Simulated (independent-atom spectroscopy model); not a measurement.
Simulated without chemical shifts from Dirac-Slater cross sections, dipole angular factors and TPP-2M paths; analyser transmission is flat. The TPP-2M gap parameter is set to 0, which shortens the paths if the solid is an insulator. At this photon energy non-dipole terms are ignored and TPP-2M is extrapolated. Listed are full shells bound by more than 14 eV, with kinetic energy above 150 eV and area above 1 % of the strongest (a doublet is listed only if both partners pass the cuts on binding and kinetic energy, and then whole if its stronger partner passes 1 %); Auger lines and the 2s levels of N, O and F are left out, and shallow levels are bands in real solids. Conditions: photon energy 2984.3 eV, 60° between source and analyser; density 6.856 g/cm³.

Task: Which composition gives this spectrum?

```
binding energy (eV)  relative intensity
               17.0                 4.1
               19.8                 2.2
               37.8                 2.4
               58.9                 6.3
               59.9                 3.3
               72.6                 1.5
              101.0                 6.7
              109.0                35.7
              117.8                 4.6
              206.5                25.4
              223.2                13.2
              291.0                11.7
              778.1                43.4
              793.2                22.7
              883.8               100.0
              902.4                70.5
              925.1                34.3
             1187.0                84.5
             1274.0                41.5
             1436.0                29.3
             1559.0                47.3
```

In this model the signal per atom, relative to the largest, is 1.00 for the peak at 883.8, 0.434 for the peak at 778.1, 0.473 for the peak at 1559.0.

A. Ce₂Al₂Co₁₅
B. CeAlCo
C. CeAl₄Co
D. CeAlCo₄

Result: B. Assignments: 17.0 Ce 5p3/2, 19.8 Ce 5p1/2, 37.8 Ce 5s, 58.9 Co 3p3/2, 59.9 Co 3p1/2, 72.6 Al 2p, 101.0 Co 3s, 109.0 Ce 4d, 117.8 Al 2s, 206.5 Ce 4p3/2, 223.2 Ce 4p1/2, 291.0 Ce 4s, 778.1 Co 2p3/2, 793.2 Co 2p1/2, 883.8 Ce 3d5/2, 902.4 Ce 3d3/2, 925.1 Co 2s, 1187.0 Ce 3p3/2, 1274.0 Ce 3p1/2, 1436.0 Ce 3s, 1559.0 Al 1s. Intensity over signal per atom gives Ce 100.0/1.00 ≈ 100, Co 43.4/0.434 ≈ 100, Al 47.3/0.473 ≈ 100, in the ratio 1 : 1 : 1.
